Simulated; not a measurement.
CaNbO$_{2}$F:
```cif
data_CaFNbO2
_chemical_formula_sum 'Ca1 Nb1 O2 F1'
_space_group_name_H-M_alt 'P 1'
_space_group_IT_number 1
_cell_length_a 4.01890
_cell_length_b 4.01890
_cell_length_c 4.15578
_cell_angle_alpha 90.000
_cell_angle_beta 90.000
_cell_angle_gamma 90.000
loop_
_space_group_symop_operation_xyz
  'x, y, z'
loop_
_atom_site_label
_atom_site_type_symbol
_atom_site_fract_x
_atom_site_fract_y
_atom_site_fract_z
_atom_site_occupancy
Ca1 Ca 0.50000 0.50000 0.50000 1
Nb1 Nb 0.00000 0.00000 0.00000 1
O1 O 0.50000 0.00000 0.00000 1
O2 O 0.00000 0.50000 0.00000 1
F1 F 0.00000 0.00000 0.50000 1
```

This is the PBEsol-relaxed structure.

**Question.** All from DFT-PBEsol with PAW potentials, unless another level is named. Predict the highest zone-centre frequency.

**Answer.** 608 cm⁻¹.

**Question.** Give the bulk modulus (Birch–Murnaghan fit).

**Answer.** 140 GPa.

Space group P4/mmm. The start of the workflow was typed in or built on a structure type; neither database checked (COD, Materials Project) lists it. Whether it is the stable phase at ambient conditions was not checked. Symmetry was held in the PBEsol relaxation. At this level the phase is dynamically unstable (imaginary phonons). The workflow began spin-polarised and lost its moments. The cell computed holds one magnetic atom, so no antiferromagnetic order was within reach. As this level gives no gap, phonon frequencies hold no LO–TO term and depend on the k-mesh and smearing (Fermi–Dirac, 0.1 eV here).

Potentials: the earlier of the program's two PAW sets. The files were generated under PBE; for other functionals the program regenerates the frozen cores, and for LDA and PBEsol the local potential too.
